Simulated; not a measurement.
Relaxed-ion elastic tensor of GeSe in space group Pnma (No. 62; Ge on 4c, Se on 4c) in GPa (Voigt order), r²SCAN+D4 in a plane-wave PAW code; density 5.25 g/cm³, 23.96 Å³ per atom.

|  | 1 | 2 | 3 | 4 | 5 | 6 |
|---|---|---|---|---|---|---|
| 1 | 42.9 | 9.5 | 7.8 | 0.0 | 0.0 | 0.0 |
| 2 | 9.5 | 89.9 | 33.8 | 0.0 | 0.0 | 0.0 |
| 3 | 7.8 | 33.8 | 34.7 | 0.0 | 0.0 | 0.0 |
| 4 | 0.0 | 0.0 | 0.0 | 36.2 | 0.0 | 0.0 |
| 5 | 0.0 | 0.0 | 0.0 | 0.0 | 15.0 | 0.0 |
| 6 | 0.0 | 0.0 | 0.0 | 0.0 | 0.0 | 15.2 |

Problem. Is the crystal mechanically stable?

Solution. Yes: the smallest eigenvalue of C is 15.0 GPa.

Problem. Work out the Voigt, Reuss and Hill averages.

Solution. K_V = 30.0, K_R = 23.0, K_H = 26.5; G_V = 21.0, G_R = 16.2, G_H = 18.6 GPa.

Problem. Give Young's modulus, Poisson's ratio, Pugh's ratio and the universal anisotropy index.

Solution. E = 9KG/(3K + G) = 45.3 GPa; ν = 0.22; K/G = 1.42 (brittle by the Pugh limit of 1.75); A_U = 5G_V/G_R + K_V/K_R − 6 = 1.78.

Problem. Estimate the sound speeds and the Debye temperature.

Solution. v_l = √((K + 4G/3)/ρ) = 3130 m/s, v_t = √(G/ρ) = 1880 m/s, mean 2080 m/s; Θ = (h/k)(3n/4πV)^(1/3) v_m = 215 K.

Problem. Solve the Christoffel equation for the three sound speeds along x, y, z.

Solution. Eigenvalues of C_ijkl n_j n_l equal ρv². In km/s, slowest first: x 1.69, 1.70, 2.86; y 1.70, 2.63, 4.14; z 1.69, 2.57, 2.63.

Problem. How much does each axis shrink under pressure?

Solution. Linear compressibilities β_i = Σ_j S_ij (j = 1 to 3): x 19, y -0.15, z 25 per TPa.

Symmetry was held in the r²SCAN+D4 relaxation; of distortions, only those at the zone centre were tested.

Potentials: the later of the program's two PAW sets.
